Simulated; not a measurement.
Data:

RbH:
```cif
data_HRb
_chemical_formula_sum 'Rb1 H1'
_space_group_name_H-M_alt 'P 1'
_space_group_IT_number 1
_cell_length_a 4.19000
_cell_length_b 4.19000
_cell_length_c 4.19000
_cell_angle_alpha 60.000
_cell_angle_beta 60.000
_cell_angle_gamma 60.000
loop_
_space_group_symop_operation_xyz
  'x, y, z'
loop_
_atom_site_label
_atom_site_type_symbol
_atom_site_fract_x
_atom_site_fract_y
_atom_site_fract_z
_atom_site_occupancy
Rb1 Rb 0.50000 0.50000 0.50000 1
H1 H 0.00000 0.00000 0.00000 1
```

This is the PBEsol-relaxed structure.

### Question
All from DFT-PBEsol with PAW potentials, unless another level is named. Predict the electron effective mass with spin–orbit coupling.

### Answer
0.31, 0.60, 0.60 mₑ (principal values).

### Question
What about the gap with spin–orbit coupling?

### Answer
2.69 eV.

### Question
Next, the formation energy from the elements (no fitted shifts)?

### Answer
-0.18 eV/atom.

### Question
Predict the HSE06 gap on the PBEsol cell.

### Answer
3.90 eV.

### Question
Give the weight of the valence-edge state by species (Voronoi cells).

### Answer
H 88 %, Rb 12 %.

### Question
What about the valence-band maximum?

### Answer
at L.

Space group Fm-3m (rock salt). The first step of the workflow began from a Materials Project structure, measured or hypothetical; the Crystallography Open Database files this formula in space group No. 225, but the cells were not matched. Its standing as an ambient phase is unchecked. Symmetry was held in the PBEsol relaxation; whether a distortion lowers the energy is not shown. The references are the lowest solids computed at this level, not always the standard phases (solids in place of the gases). Spin–orbit coupling is left out wherever it is not named.

Potentials: the later of the program's two PAW sets.
